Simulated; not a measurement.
## NiAs-type CmAs

Computed with an electronic-structure code (plane waves, PAW, 420 eV cutoff): PBE+U (U_eff = 4 eV on Cm 5f), scalar-relativistic, collinear spin, 8×8×4 k-mesh, Gaussian smearing of 0.05 eV; PAW files: the program's generated set soft_2.

```cif
data_structure
_symmetry_space_group_name_H-M 'P 1'
_symmetry_Int_Tables_number 1
_cell_length_a 4.1757
_cell_length_b 4.1757
_cell_length_c 7.2823
_cell_angle_alpha 90.000
_cell_angle_beta 90.000
_cell_angle_gamma 120.000
_cell_volume 109.97
loop_
_atom_site_label
_atom_site_type_symbol
_atom_site_fract_x
_atom_site_fract_y
_atom_site_fract_z
_atom_site_occupancy
Cm1 Cm 0.00000 0.00000 0.00000 1
Cm2 Cm 0.00000 0.00000 0.50000 1
As1 As 0.33333 0.66667 0.25000 1
As2 As 0.66667 0.33333 0.75000 1
```

This is a trial structure; measured cells of the compound in the Crystallography Open Database are in space group Fm-3m (rock salt).

The geometry is fixed. Moments are started on Cm in several ways. Signs follow the order of those atoms. q is the propagation vector of an order in a doubled cell, in units of this cell's reciprocal vectors; doubled cells take an equivalent mesh or are counted from a ferromagnetic run in the same cell, unless said otherwise. Energies count from the first row, the state in which the cell was relaxed.

The starts:
- ferromagnetic
- no spin polarisation
- antiferromagnetic in the cell, signs +-
- antiparallel, q = (0, 0, 1/2), signs ++--
- antiparallel, q = (0, 1/2, 0), signs ++--

**Question.** Which start ends lowest?

**Answer.** Lowest: ferromagnetic.

```
                                    start  largest typed moment (μB)  ΔE (meV/atom)  gap on the mesh (eV)  P (GPa)         final spin moments (μB)
                            ferromagnetic                      7.57*            0.0                 metal      0.1               Cm 6.88; As -0.15
                     no spin polarisation                       0.00         3242.7                 metal     -0.3                            none
  antiferromagnetic in the cell, signs +-                      7.00*           13.1                 metal      0.5                  Cm 6.88, -6.88
antiparallel, q = (0, 0, 1/2), signs ++--                      7.00*            5.9                 metal      0.3  Cm 6.89, -6.89; As -0.12, 0.12
antiparallel, q = (0, 1/2, 0), signs ++--                      7.00*            8.8                 metal      0.4                  Cm 6.88, -6.88
```

A star marks runs that didn't start from the typed moments alone: they went on from the state of an earlier run.

The program noted a lower state or an instability beside: antiferromagnetic in the cell, signs +-; antiparallel, q = (0, 0, 1/2), signs ++--; antiparallel, q = (0, 1/2, 0), signs ++--. The lower rows of the table may be what it saw.

The row without spin polarisation prices the pairing of the open shell's electrons, in one of several fillings that the shell can take under U, not a magnetic ordering energy.

Only orders that fit these small cells were tried, so the real crystal's order may be another.

Hund's first rule gives Cm³⁺ with 7 f electrons 7 unpaired spins, a spin moment of 7 μB; the run has 6.88 μB on Cm (atomic spheres) and 7.07 f electrons on orthogonalised orbitals. The moment is close to the ion's, so in this run the shell is localised and nearly fully polarised.

No spin–orbit coupling, a notable omission for heavy elements. Site moments are of spin, integrated over atomic spheres.

The state of the open shells isn't shown to be the lowest.

Timing: 7 of the runs behind this (inputs of 4 to 8 atoms) took 8.2 to 45 s of wall time each (median 27 s), on 2 threads (processor not recorded). For example: PBE+U single point (5 runs, 4 to 8 atoms), 8.2 to 45 s each; PBE+U fixed-volume relaxation (4 atoms), 27 s. The times give a sense of scale, and aren't a controlled comparison. The program was a development build.
